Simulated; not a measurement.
Cu3Se2:
Space group P-42₁m (No. 113); a = 6.1358 Å, b = 6.1358 Å, c = 4.3016 Å, α = 90.00°, β = 90.00°, γ = 90.00°

| atom | site | symmetry | x | y | z |
|---|---|---|---|---|---|
| Cu | 2a | -4.. | 0.0000 | 0.0000 | 0.0000 |
| Cu | 4e | ..m | 0.6458 | 0.1458 | 0.2334 |
| Se | 4e | ..m | 0.2660 | 0.2340 | 0.2723 |

Relaxed at zero pressure with DFT-LDA with PAW potentials.

**Question.** The volume is raised by 3 % and shape and atoms relax at that volume. What pressure results, and how do the axes share the change?

**Answer.** -2.6 GPa; a 1.4 %, b 1.4 %, c 0.2 %; the energy rises by 4 meV/atom.

**Question.** Give the new structure.

**Answer.** 
Space group P-42₁m (No. 113); a = 6.221 Å, b = 6.221 Å, c = 4.310 Å, α = 90.00°, β = 90.00°, γ = 90.00°

| atom | site | symmetry | x | y | z |
|---|---|---|---|---|---|
| Cu | 2a | -4.. | 0.0000 | 0.0000 | 0.0000 |
| Cu | 4e | ..m | 0.6455 | 0.1455 | 0.2362 |
| Se | 4e | ..m | 0.2683 | 0.2317 | 0.2683 |

The phase is kept; no other phase was compared at this pressure.

Space group P-42_1m. The workflow started from an entry of the Crystallography Open Database (COD). Whether it is the stable phase at ambient conditions was not checked. Symmetry was held in the LDA relaxation; its stability against distortions is not shown here. The run is not spin-polarised.

Potentials: the later of the program's two PAW sets.
